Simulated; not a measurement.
C:
```
C
1.0
    3.63903     0.00000     0.00000
    0.00000     3.63903     0.00000
    0.00000     0.00000    29.00000
C
6
Direct
  0.00000   0.00000   0.50000
  0.50000   0.50000   0.50000
  0.12997   0.62997   0.52079
  0.87003   0.37003   0.52079
  0.62997   0.87003   0.47921
  0.37003   0.12997   0.47921
```
Free-standing layer in the xy plane with vacuum along z and no interaction between images.

Relaxed with PBE. Special points in fractions of this cell's reciprocal vectors: M (0.500, 0.500, 0.000); Γ (0.000, 0.000, 0.000); X (0.000, 0.500, 0.000).

### Question
List the band energies nearest the valence-band maximum at these points for plane-wave PAW PBE.

### Answer
In eV from the valence-band maximum; about four levels below and three above (degenerate sets whole), none deeper than 8.9 eV; … stands for higher levels left out; points with the same levels are listed once.

| k | below | above |
|---|---|---|
| M | -2.11 -2.11 -0.26 -0.26 | 4.23 4.23 … |
| Γ | -4.55 -4.55 -2.24 -1.26 -0.06 | 2.59 2.59 5.35 |
| X | -2.91 -2.91 -0.46 -0.46 | 3.26 3.26 … |

Space group P-42_1m (buckled pentagonal (penta-graphene)-type). The layer was typed in or built on a layer type; whether it exists free-standing was not checked. The cell was relaxed with PBE under the symmetry of its start; whether a distortion lowers the energy is not shown.

Potentials: the later of the program's two PAW sets.
